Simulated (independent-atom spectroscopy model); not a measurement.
# X-ray reflectivity of Au / Ir / InP

Model calculation of the specular X-ray reflectivity by Parratt recursion with Névot-Croce roughness and Henke factors; no beam divergence or background; θ is the grazing angle of incidence, not 2θ. Photon energy 17479.3 eV; layers from the top.

| layer | density (g/cm³) | thickness (nm) | roughness of its top (nm) |
| --- | --- | --- | --- |
| Au | 18.5 | 8.68 | 0.94 |
| Ir | 19.95 | 1.98 | 0.4 |
| InP | 4.81 | substrate | 0.66 |

(θ (°), log₁₀ R): (0.090, -0.04), (0.130, -0.07), (0.170, -0.10), (0.210, -0.17), (0.250, -0.35), (0.290, -1.03), (0.330, -1.85), (0.370, -1.52), (0.410, -1.97), (0.450, -3.85), (0.490, -2.74), (0.530, -2.56), (0.570, -2.92), (0.610, -3.85), (0.650, -3.92), (0.690, -3.61), (0.730, -3.77), (0.770, -4.28), (0.810, -4.89), (0.850, -4.82), (0.890, -4.85), (0.930, -5.18), (0.970, -5.78), (1.010, -6.20), (1.050, -6.24), (1.090, -6.50), (1.130, -6.97), (1.170, -7.10), (1.210, -6.98), (1.250, -6.99), (1.290, -7.06), (1.330, -7.14), (1.370, -7.20), (1.410, -7.29), (1.450, -7.41), (1.490, -7.55), (1.530, -7.70), (1.570, -7.85), (1.610, -8.02), (1.650, -8.19)

The reflectivity stays below one half from 0.25° on. Away from its ends the grid shows 5 minima deeper than 0.02 in log₁₀ R, and log₁₀ R is -8.2 at 1.65°.
